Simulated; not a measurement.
**A decomposition energy, worked out: In3Ga2P5**

Computed with an electronic-structure code, DFT PBE, scalar-relativistic, plane waves, PAW. Settings: cutoff 420 eV, Γ-centred meshes spaced at most about 0.3 Å⁻¹, and about 0.25 Å⁻¹ or finer for metals (2π included), Gaussian smearing. No spin polarisation.

Energies over the elements count from the elements' standard structures at the same level, with no fitted energy shifts. The references include black phosphorus.

These are static total energies at zero pressure. The reference form of P is held partly by dispersion forces, which this level lacks.

A trial structure of In3Ga2P5 (reached from: In and Ga ordered on rock salt sites; relaxed: space group R-3m (No. 166), a = 3.813 Å, c = 46.622 Å) has a formation energy of 0.006 eV/atom. At its composition the lowest mixture among the elements and 7 reference phases computed alike (others may be missing) consists of these:

| phase | source | ΔE_f (eV/atom) |
| --- | --- | --- |
| GaP (F-43m) | Materials Project | -0.432 |
| InP (F-43m) | Materials Project | -0.245 |

Task: Write the balanced decomposition and find its energy per atom, per formula unit and per mole of formula units.

Result: Balancing In, Ga and P gives In3Ga2P5 → 2 GaP + 3 InP. The left side holds 10 atoms, and the products take 4/10 (GaP) and 6/10 (InP) of them. The mixture therefore lies at 4/10 × (-0.432) + 6/10 × (-0.245) = -0.320 eV/atom. The reaction energy is -0.320 − (0.006) = -0.326 eV/atom. Times 10 atoms that is -3.260 eV per In3Ga2P5, and times 96.485 it is -315 kJ per mole of In3Ga2P5. Decomposition is downhill, so the trial structure is unstable against this mixture.
